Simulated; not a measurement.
BaZrO$_{3}$ (space group I4/mcm)

```xyz
10
Lattice="-2.9487 2.9487 4.1901 2.9487 -2.9487 4.1901 2.9487 2.9487 -4.1901" Properties=species:S:1:pos:R:3 pbc="T T T"
Ba     0.0000     2.9487     2.0951
Ba     2.9487     0.0000     2.0951
Zr     0.0000     0.0000     0.0000
Zr     0.0000     0.0000     4.1901
O      0.0000     0.0000     6.2852
O      0.0000     0.0000     2.0951
O      4.2821     1.3335     0.0000
O     -1.3335     1.6152     4.1901
O      1.6152     1.3335     4.1901
O      1.3335     1.6152     0.0000
```

The volume is varied about the relaxed value V₀ at fixed cell shape. The atoms relax within the cell's symmetry.

All values below come from PBEsol (plane waves to 420 eV, PAW, scalar-relativistic). k mesh 8×8×8 (Γ-centred), Fermi-Dirac smearing 0.05 eV. Compression counts positive. The relaxing atoms change the space group within the scan (P4/mmm at V/V₀ = 1.100), so nothing is fitted. BaZrO3 is run without spin polarisation. BaZrO3 was relaxed with its symmetry unable to fall. This structure of BaZrO3 comes from the Materials Project and wasn't matched to a measured cell, so whether it has been observed is unchecked; the measured ambient cells at hand have space group No. 221.

At one point of the scan the stress tensor (GPa) is:

```
   -5.5      0.0      0.0
    0.0     -5.5      0.0
    0.0      0.0     -6.0
```

Problem. Which point is it?
A) V/V₀ = 1.060
B) V/V₀ = 1.020
C) V/V₀ = 1.040
D) V/V₀ = 1.080

Solution. C, V/V₀ = 1.040

(Under strain, the slope of the energy per volume gives the stress and its curvature an elastic modulus.)
